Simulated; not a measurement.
**Data sheet: Ta4N5 (DFT)**

Ta4N5:
```xyz
9
Lattice="-3.4111 3.4111 2.1292 3.4111 -3.4111 2.1292 3.4111 3.4111 -2.1292" Properties=species:S:1:pos:R:3 pbc="T T T"
Ta     4.1266     1.4708     0.0000
Ta    -0.7155     1.9403     2.1292
Ta     1.4708     2.6955     0.0000
Ta     1.9403     0.7155     2.1292
N      0.0000     0.0000     2.1292
N      2.0894     0.6246     0.0000
N      1.3217     2.7865     2.1292
N      0.6246     4.7327     0.0000
N      2.7865    -1.3217     2.1292
```

Space group I4/m (No. 87); conventional cell a = 6.8222 Å, b = 6.8222 Å, c = 4.2584 Å, α = 90.00°, β = 90.00°, γ = 90.00°.

Method: the unnamed program at the PBEsol level (PAW). Structure relaxed to zero pressure with the same functional. Other levels are named where they apply.

Cell and energy:

* **Volume per atom**: 11.01 Å³
* **Density**: 13.30 g/cm³
* **Formation energy from the elements (no fitted shifts)**: -1.25 eV/atom

Electronic structure:

* **Electronic character**: metallic (no gap)
* **Density of states at the Fermi level**: 0.17 states/eV per atom (mean over ±0.08 eV)

Mechanics:

Bulk modulus (Birch–Murnaghan fit): 310 GPa
Pressure derivative B′: 4.2
Elastic constants (relaxed ions, GPa): C11 = 613, C12 = 136, C13 = 137, C33 = 774, C44 = 139, C66 = 183, C16 = 69.4
Mechanical stability: stable (all eigenvalues of C positive)
Hill bulk and shear moduli: 312 and 186 GPa
Young's modulus: 465 GPa
Poisson's ratio: 0.25
Debye temperature from the elastic constants: 556 K

The workflow started from a Materials Project entry (that database holds measured and hypothetical structures alike); the Crystallography Open Database copy checked does not list it. Whether it is the stable phase at ambient conditions was not checked. The PBEsol relaxation kept the symmetry of its start; its stability against distortions is not shown here. The run is not spin-polarised. With an odd number of electrons in the cell and no spin polarisation, the count alone makes it a metal. As this level gives no gap, shear constants depend on the k-mesh and smearing (Fermi–Dirac, 0.1 eV here). The references are the lowest solids computed at this level, not always the standard phases (solids in place of the gases). Scalar-relativistic: spin–orbit coupling is off unless named, which matters more the heavier the elements.

Potentials: the later of the program's two PAW sets.
